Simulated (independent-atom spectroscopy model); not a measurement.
Model calculation of the angle-resolved photoelectron peak ratio of a uniform film on a substrate, with effective attenuation lengths from TPP-2M inelastic mean free paths (nominal band gaps) corrected for elastic scattering by the single-scattering albedo, Dirac-Hartree-Slater cross sections, magic-angle geometry in the dipole approximation. Angles are from the surface normal. Film ZrN (6.68 g/cm³) on GaN (6.15 g/cm³), photon energy 1486.7 eV, peaks Zr 3p3/2 (film) and Ga 2p3/2 (substrate).

Attenuation lengths: 1.69 nm for the film peak in the film, 0.687 nm for the substrate peak in the film and 0.707 nm in the substrate.

Q: The model is R = R∞·[1 − exp(−d/(L_f cos θ))]/exp(−d/(L_s cos θ)), with L_f and L_s the lengths of the film and substrate peaks in the film, and R∞ = 0.4989 the ratio of the two bulk signals. How thick is the film?

```
emission angle (°)  film/substrate ratio
                 0                  27.8
                10                  29.9
                20                  37.3
                30                  56.2
                40                   110
                45                   177
```

A: d = 2.9 nm. At normal emission 1 − exp(−d/L_f) = 0.820 and exp(−d/L_s) = 0.0147, which gives R ≈ 27.8.
